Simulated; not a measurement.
Relaxed candidate structures of Mg$_{2}$Si:

A. Fmmm (No. 69), oF24; a = 6.2482 Å, b = 11.7083 Å, c = 12.4419 Å, α = 90.00°, β = 90.00°, γ = 90.00°; Mg 8f (0.250, 0.250, 0.250); Mg 8d (0.250, 0.000, 0.250); Si 8i (0.000, 0.000, 0.411)

B. P4/mmm (No. 123), tP3; a = b = 4.4584 Å, c = 3.2553 Å, α = β = γ = 90.00°; Mg 2f (0.000, 0.500, 0.000); Si 1b (0.000, 0.000, 0.500)

C. Fm-3m (No. 225), cF12, AFLOW prototype AB2_cF12_225_a_c (C1, as in CaF2); a = b = c = 6.3253 Å, α = β = γ = 90.00°; Mg 8c (0.250, 0.250, 0.250); Si 4a (0.000, 0.000, 0.000)

D. P4/nmm, origin choice 1 (No. 129), tP6; a = b = 4.1411 Å, c = 6.9070 Å, α = β = γ = 90.00°; Mg 2a (0.000, 0.000, 0.000); Mg 2c (0.500, 0.000, 0.358); Si 2c (0.000, 0.500, 0.255)

E. Pnma (No. 62), oP12, AFLOW prototype A2B_oP12_62_2c_c (C23, as in PbCl2); a = 6.990 Å, b = 4.162 Å, c = 8.008 Å, α = β = γ = 90.00°; Si 4c (0.253, 0.250, 0.127); Mg 4c (0.140, 0.250, 0.440); Mg 4c (0.033, 0.250, 0.834)

F. Cmce (No. 64), oS24; a = 10.947 Å, b = 6.673 Å, c = 6.700 Å, α = 90.00°, β = 90.00°, γ = 90.00°; Si 8d (0.113, 0.000, 0.000); Mg 8f (0.000, 0.348, 0.153); Mg 8e (0.250, 0.225, 0.250)

Rank these by energy per atom (lowest first), as PBEsol (plane waves to 420 eV, PAW, scalar-relativistic) gives it.

C (reference, the lowest of the structures calculated here), E (+0.04 eV/atom), D (+0.08 eV/atom), F (+0.15 eV/atom), B (+0.25 eV/atom), A (+0.97 eV/atom)

Each run could gain symmetry but not lose that of its start, so entries can be saddle points. From databases, or of a type measured for this composition: Fm-3m, cF12, AFLOW prototype AB2_cF12_225_a_c (C1, as in CaF2); P4/nmm, tP6; the others are generated cells (placed on structure types, drawn at random, substituted or restacked) that were not matched to a known phase here. Energies are at zero temperature and pressure, without zero-point motion. Each cell has its own k-point mesh; energy differences are given only to the digits this allows. No spin polarisation in the result.
